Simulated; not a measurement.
A structure of InP relaxed with PBEsol (plane waves to 420 eV, PAW, scalar-relativistic); single points at other levels follow on the same geometry (PAW; HSE06 at 420 eV on a 6×6×2 k-mesh; no spin-orbit coupling). Space group P6₃mc (No. 186).

```cif
data_In4P4
_chemical_formula_sum 'In4 P4'
_space_group_name_H-M_alt 'P 1'
_space_group_IT_number 1
_cell_length_a 4.15258
_cell_length_b 4.15258
_cell_length_c 13.59893
_cell_angle_alpha 90.000
_cell_angle_beta 90.000
_cell_angle_gamma 120.000
loop_
_space_group_symop_operation_xyz
  'x, y, z'
loop_
_atom_site_label
_atom_site_type_symbol
_atom_site_fract_x
_atom_site_fract_y
_atom_site_fract_z
_atom_site_occupancy
In1 In 0.00000 0.00000 0.00004 1
In2 In 0.00000 0.00000 0.50004 1
In3 In 0.66667 0.33333 0.75016 1
In4 In 0.33333 0.66667 0.25016 1
P1 P 0.00000 0.00000 0.81299 1
P2 P 0.00000 0.00000 0.31299 1
P3 P 0.66667 0.33333 0.56244 1
P4 P 0.33333 0.66667 0.06244 1
```

```json
[
 {"level": "PBEsol", "gap (eV)": "0.60", "kind": "direct", "conduction minimum": "Γ"},
 {"level": "HSE06", "gap (eV)": "…", "kind": "–", "conduction minimum": "…"}
]
```

Question: Some entries are withheld; supply them.

Answer: 
- HSE06, gap (eV): 1.48
- HSE06, conduction minimum: Γ

No spin polarisation in the result.

The run could not lose the symmetry of its start.

The first start was generated by placing the elements on the sites of a structure type. Materials Project lists a structure of InP in the same space group, P6₃mc (No. 186); the sites were not compared with it, nor with measured phases. Known forms of InP include space group No. 216.
